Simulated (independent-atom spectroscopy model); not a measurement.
## Al₈C₃N₄: photoelectron survey

Material: Al₈C₃N₄, density 3.119 g/cm³ (from a cell in the Crystallography Open Database). Simulated without chemical shifts from Dirac-Slater cross sections, dipole angular factors and TPP-2M paths; analyser transmission is flat. The TPP-2M gap parameter is set to 0, which shortens the paths if the solid is an insulator. At this photon energy non-dipole terms are ignored and TPP-2M is extrapolated. Listed are full shells bound by more than 14 eV, with kinetic energy above 150 eV and area above 1 % of the strongest (a doublet is listed only if both partners pass the cuts on binding and kinetic energy, and then whole if its stronger partner passes 1 %); Auger lines and the 2s levels of N, O and F are left out, and shallow levels are bands in real solids.

Conditions: photon energy 5414.7 eV, 90° between source and analyser.

Peaks as binding energy (eV) (assignment, relative intensity): 72.6 (Al 2p, 1.2), 117.8 (Al 2s, 7.8), 284.2 (C 1s, 2.0), 401.6 (N 1s, 5.2), 1559.0 (Al 1s, 100.0).
